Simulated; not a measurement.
Si (Fd-3m), relaxed with r²SCAN (plane waves, PAW): a = b = c = 14.6877 Å, α = β = γ = 90.00°.

```
Property                         Value
-------------------------------  -----
gap (eV)                          0.78
B₀ by P(V) fit (GPa)              66.4
electron conductivity mass (mₑ)   0.27
```

Problem. The same phase is relaxed and computed with PBE in the same code. What are the cell and these values now?

Solution. a = b = c = 14.7436 Å, α = β = γ = 90.00°.

- gap (eV): 0.54
- B₀ by P(V) fit (GPa): 61.3
- electron conductivity mass (mₑ): 0.43

Not the usual ambient phase: Si, Fd-3m (Si on 8a, Si on 32e, Si on 96g). Nor is it the known type-II clathrate, which has the same Wyckoff sites: here the 8a atoms lie much farther from their 32e neighbours than a normal Si–Si bond length. All cells were relaxed under the symmetry of their starts (and spin orders); stability against distortions was not tested throughout.

Potentials: the earlier of the program's two PAW sets. The files were generated under PBE; for other functionals the program regenerates the frozen cores, and for LDA and PBEsol the local potential too.

The program is a plane-wave DFT code.
